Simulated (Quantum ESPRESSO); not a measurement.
## Ti4O6NF (finding a planted mistake in a log)

Computed values, not a measurement. The program is pw.x of Quantum ESPRESSO 7.5 (plane-wave density functional theory). The cell is made up: 12 atoms on a fluorite lattice, with randomly drawn elements, strain and displacements, not relaxed. PseudoDojo standard norm-conserving files (v0.5 for PBE, v0.4.1 for LDA and PBEsol) set the functional; there is no spin polarisation, spin-orbit coupling or dispersion term, and the masses in the input are unused placeholders.

Intended input:

```
&control calculation='scf', pseudo_dir='./dojo.nc.sr.pbe.v0_5.standard.upf', outdir='./o', disk_io='low', tprnfor=.true., tstress=.true. /
&system ibrav=0, nat=12, ntyp=4, nbnd=54, ecutwfc=84.00895049, nosym=.true., tot_charge=0,
 occupations='smearing', smearing='fd', degauss=0.0018374661
/
&electrons conv_thr=7.350e-09, electron_maxstep=60, /
ATOMIC_SPECIES
F 1.0 F.upf
N 1.0 N.upf
O 1.0 O.upf
Ti 1.0 Ti.upf
CELL_PARAMETERS angstrom
4.8229 0.0093 -0.0133
0.0093 4.8098 0.036
-0.0133 0.036 4.6917
ATOMIC_POSITIONS angstrom
Ti 0.0305 0.0282 -0.028
Ti 0.018 2.3516 2.2584
Ti 2.4126 0.0622 2.4005
Ti 2.4681 2.3587 0.0325
O 1.1959 1.1839 1.1514
N 1.2107 1.263 3.4965
F 1.2072 3.5485 1.2802
O 1.1905 3.6561 3.527
O 3.7202 1.1669 1.1311
O 3.6741 1.1692 3.5298
O 3.5852 3.697 1.2
O 3.6037 3.6677 3.5701
K_POINTS automatic
5 5 5 1 1 1
```

The log is shortened where brackets say so; the opening notice, blank lines, dates and the lines on written files are dropped, and the path of the files is cut. It prints rydbergs, bohrs and kilobars, and counts compression as positive stress. Where no state is partly filled, the Fermi energy that it prints is only some level between the filled and the empty states on the mesh, and need not lie in the true gap.

Log of the intended run:

```
     Program PWSCF v.7.5
     Parallel version (MPI & OpenMP), running on       4 processor cores
     Number of MPI processes:                 4
     Threads/MPI process:                     1
     [start-up lines left out]
     bravais-lattice index     =            0
     lattice parameter (alat)  =       9.1140  a.u.
     unit-cell volume          =     734.3991 (a.u.)^3
     number of atoms/cell      =           12
     number of atomic types    =            4
     number of electrons       =        96.00
     number of Kohn-Sham states=           54
     kinetic-energy cutoff     =      84.0090  Ry
     charge density cutoff     =     336.0358  Ry
     scf convergence threshold =      7.3E-09
     mixing beta               =       0.7000
     number of iterations used =            8  plain     mixing
     Exchange-correlation= PBE
                           (   1   4   3   4   0   0   0)
     [axes and pseudopotential details left out]
   Cartesian axes
     site n.     atom                  positions (alat units)
         1        Ti     tau(   1) = (   0.0063240   0.0058471  -0.0058056  )
         2        Ti     tau(   2) = (   0.0037322   0.4875877   0.4682633  )
         3        Ti     tau(   3) = (   0.5002356   0.0128967   0.4977268  )
         4        Ti     tau(   4) = (   0.5117431   0.4890598   0.0067386  )
         5        O      tau(   5) = (   0.2479614   0.2454733   0.2387347  )
         6        N      tau(   6) = (   0.2510301   0.2618742   0.7249746  )
         7        F      tau(   7) = (   0.2503044   0.7357565   0.2654405  )
         8        O      tau(   8) = (   0.2468418   0.7580666   0.7312986  )
         9        O      tau(   9) = (   0.7713573   0.2419485   0.2345256  )
        10        O      tau(  10) = (   0.7617988   0.2424254   0.7318792  )
        11        O      tau(  11) = (   0.7433660   0.7665469   0.2488115  )
        12        O      tau(  12) = (   0.7472018   0.7604718   0.7402351  )
     number of k points=    63  Fermi-Dirac smearing, width (Ry)=  0.0018
                       cart. coord. in units 2pi/alat
        k(    1) = (   0.1000912   0.0993136   0.1023187), wk =   0.0320000
        k(    2) = (   0.1006612   0.0977736   0.3079262), wk =   0.0320000
     [further k points left out]
     Dense  grid:    76427 G-vectors     FFT dimensions: (  54,  54,  54)
     Estimated max dynamical RAM per process >     246.30 MB
     Estimated total dynamical RAM >     929.21 MB
     Initial potential from superposition of free atoms
     starting charge      95.9936, renormalised to      96.0000
     Starting wfcs are   72 randomized atomic wfcs
     total cpu time spent up to now is        7.8 secs
     per-process dynamical memory:   197.3 Mb
     Self-consistent Calculation
     iteration #  1     ecut=    84.01 Ry     beta= 0.70
     Davidson diagonalization with overlap
     ethr =  1.00E-02,  avg # of iterations =  2.0
     total cpu time spent up to now is       20.6 secs
     total energy              =    -740.92971329 Ry
     estimated scf accuracy    <       6.22538814 Ry
     iteration #  2     ecut=    84.01 Ry     beta= 0.70
     Davidson diagonalization with overlap
     ethr =  6.48E-03,  avg # of iterations =  8.1
     total cpu time spent up to now is       46.0 secs
     total energy              =    -733.36765156 Ry
     estimated scf accuracy    <      80.58923415 Ry
     [iterations 3 to 20 left out]
     iteration # 21     ecut=    84.01 Ry     beta= 0.70
     Davidson diagonalization with overlap
     ethr =  2.39E-11,  avg # of iterations =  5.8
     total cpu time spent up to now is      349.2 secs
     total energy              =    -744.37991005 Ry
     estimated scf accuracy    <       0.00000001 Ry
     iteration # 22     ecut=    84.01 Ry     beta= 0.70
     Davidson diagonalization with overlap
     ethr =  1.25E-11,  avg # of iterations =  2.6
     total cpu time spent up to now is      361.7 secs
     End of self-consistent calculation
     [lines on levels left out]
     the Fermi energy is    13.4915 ev
!    total energy              =    -744.37991005 Ry
     estimated scf accuracy    <          4.1E-09 Ry
     smearing contrib. (-TS)   =      -0.00000000 Ry
     internal energy E=F+TS    =    -744.37991005 Ry
     The total energy is F=E-TS. E is the sum of the following terms:
     one-electron contribution =    -175.90948497 Ry
     hartree contribution      =     145.21249973 Ry
     xc contribution           =    -137.61752759 Ry
     ewald contribution        =    -576.06539722 Ry
     convergence has been achieved in  22 iterations
     Forces acting on atoms (cartesian axes, Ry/au):
     atom    1 type  4   force =    -0.01639198    0.02212767   -0.10284858
     atom    2 type  4   force =    -0.03662128   -0.06103904    0.11574825
     atom    3 type  4   force =     0.02140007    0.02660547    0.10304212
     atom    4 type  4   force =     0.03217826   -0.03492487   -0.10708988
     atom    5 type  3   force =     0.04279551   -0.00714482    0.00033332
     atom    6 type  2   force =     0.02581874    0.01763887    0.00231566
     atom    7 type  1   force =     0.01233761    0.01832665   -0.05047116
     atom    8 type  3   force =     0.00785997    0.00753611    0.03558513
     atom    9 type  3   force =    -0.05136140    0.06681087    0.02979526
     atom   10 type  3   force =    -0.03752900    0.04259409   -0.02575975
     atom   11 type  3   force =     0.00438809   -0.05275922    0.00571284
     atom   12 type  3   force =    -0.00487458   -0.04577177   -0.00636320
     Total force =     0.281894     Total SCF correction =     0.000208
     Computing stress (Cartesian axis) and pressure
          total   stress  (Ry/bohr**3)                   (kbar)     P=      146.67
   0.00063470   0.00007563  -0.00007330           93.37       11.13      -10.78
   0.00007563   0.00075743   0.00001356           11.13      111.42        1.99
  -0.00007330   0.00001356   0.00159905          -10.78        1.99      235.23
     init_run     :      7.36s CPU      7.66s WALL (       1 calls)
     electrons    :    352.58s CPU    353.93s WALL (       1 calls)
     forces       :      2.27s CPU      2.28s WALL (       1 calls)
     stress       :      7.86s CPU      7.88s WALL (       1 calls)
     [timing details left out]
     PWSCF        :   6m10.29s CPU   6m12.03s WALL
     JOB DONE.
```

A second run was made from an input with one planted mistake. Its log:

```
     Program PWSCF v.7.5
     Parallel version (MPI & OpenMP), running on       4 processor cores
     Number of MPI processes:                 4
     Threads/MPI process:                     1
     [start-up lines left out]
     bravais-lattice index     =            0
     lattice parameter (alat)  =       9.1140  a.u.
     unit-cell volume          =     734.3991 (a.u.)^3
     number of atoms/cell      =           12
     number of atomic types    =            4
     number of electrons       =        96.00
     number of Kohn-Sham states=           54
     kinetic-energy cutoff     =      84.0090  Ry
     charge density cutoff     =     336.0358  Ry
     scf convergence threshold =      7.3E-03
     mixing beta               =       0.7000
     number of iterations used =            8  plain     mixing
     Exchange-correlation= PBE
                           (   1   4   3   4   0   0   0)
     [axes and pseudopotential details left out]
   Cartesian axes
     site n.     atom                  positions (alat units)
         1        Ti     tau(   1) = (   0.0063240   0.0058471  -0.0058056  )
         2        Ti     tau(   2) = (   0.0037322   0.4875877   0.4682633  )
         3        Ti     tau(   3) = (   0.5002356   0.0128967   0.4977268  )
         4        Ti     tau(   4) = (   0.5117431   0.4890598   0.0067386  )
         5        O      tau(   5) = (   0.2479614   0.2454733   0.2387347  )
         6        N      tau(   6) = (   0.2510301   0.2618742   0.7249746  )
         7        F      tau(   7) = (   0.2503044   0.7357565   0.2654405  )
         8        O      tau(   8) = (   0.2468418   0.7580666   0.7312986  )
         9        O      tau(   9) = (   0.7713573   0.2419485   0.2345256  )
        10        O      tau(  10) = (   0.7617988   0.2424254   0.7318792  )
        11        O      tau(  11) = (   0.7433660   0.7665469   0.2488115  )
        12        O      tau(  12) = (   0.7472018   0.7604718   0.7402351  )
     number of k points=    63  Fermi-Dirac smearing, width (Ry)=  0.0018
                       cart. coord. in units 2pi/alat
        k(    1) = (   0.1000912   0.0993136   0.1023187), wk =   0.0320000
        k(    2) = (   0.1006612   0.0977736   0.3079262), wk =   0.0320000
     [further k points left out]
     Dense  grid:    76427 G-vectors     FFT dimensions: (  54,  54,  54)
     Estimated max dynamical RAM per process >     246.30 MB
     Estimated total dynamical RAM >     929.21 MB
     Initial potential from superposition of free atoms
     starting charge      95.9936, renormalised to      96.0000
     Starting wfcs are   72 randomized atomic wfcs
     total cpu time spent up to now is        7.2 secs
     per-process dynamical memory:   197.3 Mb
     Self-consistent Calculation
     iteration #  1     ecut=    84.01 Ry     beta= 0.70
     Davidson diagonalization with overlap
     ethr =  1.00E-02,  avg # of iterations =  2.0
     total cpu time spent up to now is       18.8 secs
     total energy              =    -740.92971329 Ry
     estimated scf accuracy    <       6.22538814 Ry
     iteration #  2     ecut=    84.01 Ry     beta= 0.70
     Davidson diagonalization with overlap
     ethr =  6.48E-03,  avg # of iterations =  8.1
     total cpu time spent up to now is       44.0 secs
     total energy              =    -733.36765156 Ry
     estimated scf accuracy    <      80.58923415 Ry
     [iterations 3 to 9 left out]
     iteration # 10     ecut=    84.01 Ry     beta= 0.70
     Davidson diagonalization with overlap
     ethr =  8.66E-06,  avg # of iterations =  2.7
     total cpu time spent up to now is      179.3 secs
     total energy              =    -744.37818057 Ry
     estimated scf accuracy    <       0.01312221 Ry
     iteration # 11     ecut=    84.01 Ry     beta= 0.70
     Davidson diagonalization with overlap
     ethr =  8.66E-06,  avg # of iterations =  5.9
     total cpu time spent up to now is      194.9 secs
     End of self-consistent calculation
     [lines on levels left out]
     the Fermi energy is    13.4565 ev
!    total energy              =    -744.37877346 Ry
     estimated scf accuracy    <       0.00111004 Ry
     smearing contrib. (-TS)   =      -0.00000000 Ry
     internal energy E=F+TS    =    -744.37877346 Ry
     The total energy is F=E-TS. E is the sum of the following terms:
     one-electron contribution =    -176.13565970 Ry
     hartree contribution      =     145.46527693 Ry
     xc contribution           =    -137.64299348 Ry
     ewald contribution        =    -576.06539722 Ry
     convergence has been achieved in  11 iterations
     Forces acting on atoms (cartesian axes, Ry/au):
     atom    1 type  4   force =    -0.01551284    0.02085624   -0.10089350
     atom    2 type  4   force =    -0.03635924   -0.06020818    0.11262787
     atom    3 type  4   force =     0.02116017    0.02579044    0.10128445
     atom    4 type  4   force =     0.03239104   -0.03475393   -0.10531526
     atom    5 type  3   force =     0.04252725   -0.00672682    0.00048899
     atom    6 type  2   force =     0.02585647    0.01825392    0.00279702
     atom    7 type  1   force =     0.01177992    0.01808490   -0.05014697
     atom    8 type  3   force =     0.00839562    0.00760131    0.03560789
     atom    9 type  3   force =    -0.05129127    0.06714788    0.02967471
     atom   10 type  3   force =    -0.03778257    0.04248810   -0.02527026
     atom   11 type  3   force =     0.00437417   -0.05276641    0.00543543
     atom   12 type  3   force =    -0.00553872   -0.04576746   -0.00629037
     Total force =     0.278095     Total SCF correction =     0.029391
     SCF correction compared to forces is large: reduce conv_thr to get better values
     Computing stress (Cartesian axis) and pressure
          total   stress  (Ry/bohr**3)                   (kbar)     P=      177.05
   0.00084265   0.00007382  -0.00007506          123.96       10.86      -11.04
   0.00007382   0.00096446   0.00001790           10.86      141.88        2.63
  -0.00007506   0.00001790   0.00180347          -11.04        2.63      265.30
     init_run     :      6.78s CPU      7.11s WALL (       1 calls)
     electrons    :    186.47s CPU    187.71s WALL (       1 calls)
     forces       :      2.21s CPU      2.23s WALL (       1 calls)
     stress       :      7.83s CPU      7.83s WALL (       1 calls)
     [timing details left out]
     PWSCF        :   3m23.46s CPU   3m25.15s WALL
     JOB DONE.
```

Question: what was wrong in the second input?

Answer: the self-consistency threshold is too loose. The input lines that differ, file-writing options aside:

```
- &electrons conv_thr=7.350e-09, electron_maxstep=60, /
+ &electrons conv_thr=7.350e-03, electron_maxstep=60, /
```

|  | intended run | run with the mistake |
| --- | --- | --- |
| free energy (eV) | -10127.805 | -10127.789 |
| smearing term -TS (eV) | 0.0000 | 0.0000 |
| pressure (GPa) | 14.67 | 17.70 |
| largest force component (eV/Å) | 2.976 | 2.896 |
| largest change of a force component (eV/Å) |  | 0.080 |
| iterations | 22 | 11 |

For scale, a rerun of the intended cell at 1437 eV and a 7 x 7 x 7 mesh moved values by no more than 0.002 eV in energy, 0.07 GPa in stress and 0.006 eV/Å in force.